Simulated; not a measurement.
## GaAs5 and its competing phases

Level of theory: DFT PBE, scalar-relativistic, plane waves, PAW. All cells share a 420 eV cutoff and Γ-centred k meshes spaced at most about 0.3 Å⁻¹ (about 0.25 or finer for metals, 2π included). No spin polarisation.

The zero of energy is the elements' standard structures at the same level; no fitted shifts are applied.

Temperature and zero-point effects are left out. The reference form of As is held partly by dispersion forces, which this level lacks.

The competitors are the elements and 2 reference phases of this chemical system (from databases or known types: Ga3As, GaAs), relaxed at the same level; other known phases may be missing.

The candidate was reached from: CePt5 type (P6/mmm).

```
CELL_PARAMETERS angstrom
5.44201 0.00000 0.00000
-2.72101 4.71292 0.00000
0.00000 0.00000 5.06081
ATOMIC_POSITIONS crystal
Ga 0.00000 0.00000 0.00000
As 0.33333 0.66667 0.00000
As 0.66667 0.33333 0.00000
As 0.50000 0.00000 0.50000
As 0.50000 0.50000 0.50000
As 0.00000 0.50000 0.50000
```

Task: Where does it stand against these competitors?

Result: Not stable. Its formation energy is 0.444 eV/atom. The lowest competing mixture at this composition is this:

```
phase      space group   source  share of atoms  ΔE_f (eV/atom)
   As                -  element          0.6667         -0.0005
 GaAs  F-43m (No. 216)      COD          0.3333          -0.352
```

The lowest database cell of As (-0.0005) lies slightly below the reference, hence the non-zero entry.

The mixture lies at -0.118 eV/atom, and the candidate lies 0.56 eV/atom above it. The candidate matches no cell in the subsets of the Crystallography Open Database and the Materials Project at hand. The margin is far too high for a likely synthesis. It has the CaCu5 type.
